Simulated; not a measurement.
NaI, in the lowest of the structures calculated here: Fm-3m (No. 225), cF8, rock salt type; a = b = c = 6.4032 Å, α = β = γ = 90.00°; I 4a (0.000, 0.000, 0.000); Na 4b (0.500, 0.500, 0.500). Method: PBEsol (plane waves to 420 eV, PAW, scalar-relativistic). Element references, the lowest calculated here: I (Cmce), Na (P6₃/mmc, not the ambient form).

Total energies (eV/atom, σ → 0; comparable only within this code, potentials and settings):

```csv
phase,E (eV/atom)
NaI (Fm-3m),-4455.341
I (Cmce),-7432.288
Na (P6₃/mmc),-1475.870
```

Question: What is the formation energy of this Fm-3m form of NaI from the elements?

Answer: E_f = -4455.341 − [1 × (-1475.870) + 1 × (-7432.288)] / 2 = -1.26 eV/atom (-2.5 eV per formula unit).

Static energies, no anion corrections, no zero-point energy. Values are rounded to 0.01 eV/atom. Spin-orbit coupling is missing from these energies, which matters for elements this heavy. The compounds carry no spin polarisation.
